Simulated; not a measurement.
The relaxed structure here is a generated cell of GaCuSe2: the first start was made by a random draw of sites in a space group, and the end was not matched to a known phase here, so it may be hypothetical. Known forms of GaCuSe2 include space group No. 122.

One stationary structure of GaCuSe2. Space group P321 (No. 150). Method: r2SCAN (plane waves to 500 eV, PAW, scalar-relativistic).

```xyz
8
Lattice="6.9023 0.0000 0.0000 -3.4512 5.9776 0.0000 0.0000 0.0000 5.0783" Properties=species:S:1:pos:R:3 pbc="T T T"
Cu     3.4512     1.9925     3.9513
Cu     0.0000     3.9851     1.1270
Ga     3.4512     1.9925     1.6149
Ga     0.0000     3.9851     3.4634
Se    -2.1471     3.7189     0.0000
Se     1.3041     2.2587     0.0000
Se     4.2942     0.0000     0.0000
Se     0.0000     0.0000     0.0000
```

```yaml
volume_per_atom: 26.19 Å³
band_gap: no gap (metallic)
Density of states at the Fermi level: about 0.16 states/eV/atom (0.05 eV Fermi–Dirac broadening, 8×8×9 k-mesh)
shortest_distances: Cu–Ga 2.34 Å; Cu–Se 2.44 Å; Se–Se 2.61 Å; Ga–Se 2.70 Å
k-mesh: 8×8×9
```

Band energies at high-symmetry points (eV from the Fermi level; labels of this space group; no spin-orbit coupling), from −5 eV up to 4.6 eV:

```csv
point,energies
Γ,-4.46 -4.46 -3.63 -3.63 -3.14 -3.12 -3.12 -2.93 -2.93 -2.79 -2.69 -2.69 -2.01 -1.76 -1.69 -1.50 -1.50 0.49 0.79 0.79 2.01 2.01 3.67 4.09 4.09 4.54
M,-4.90 -4.82 -4.66 -3.94 -3.75 -3.58 -3.17 -3.06 -3.03 -2.98 -2.76 -2.75 -2.58 -2.39 -2.19 -1.98 -1.60 -1.38 0.29 0.84 1.31 1.59 2.42 2.95 3.84 4.23
K,-4.79 -4.79 -4.68 -4.08 -3.76 -3.44 -3.44 -3.12 -2.96 -2.96 -2.93 -2.56 -2.56 -2.22 -2.22 -2.04 -1.95 -1.17 0.14 0.14 1.70 1.95 1.95 3.46 3.46
A,-4.49 -4.49 -4.22 -4.22 -3.87 -3.75 -3.07 -3.07 -2.83 -2.83 -2.60 -2.60 -2.56 -2.29 -1.39 -1.39 0.37 0.90 0.90 1.29 1.29 2.04
L,-4.80 -4.53 -3.92 -3.84 -3.66 -3.18 -3.09 -2.92 -2.88 -2.63 -2.57 -2.33 -1.81 -1.49 -1.32 -0.96 0.37 0.96 2.37 2.49 2.89 3.14 3.66 3.90
H,-4.79 -4.66 -3.85 -3.85 -3.77 -3.12 -3.12 -2.96 -2.94 -2.48 -2.48 -1.95 -1.73 -1.47 -1.46 -1.46 0.22 0.22 2.96 2.96 3.04 3.30 3.68 3.68
```

No spin polarisation in the result.

The run could not lose the symmetry of its start, so the end can be a saddle point.
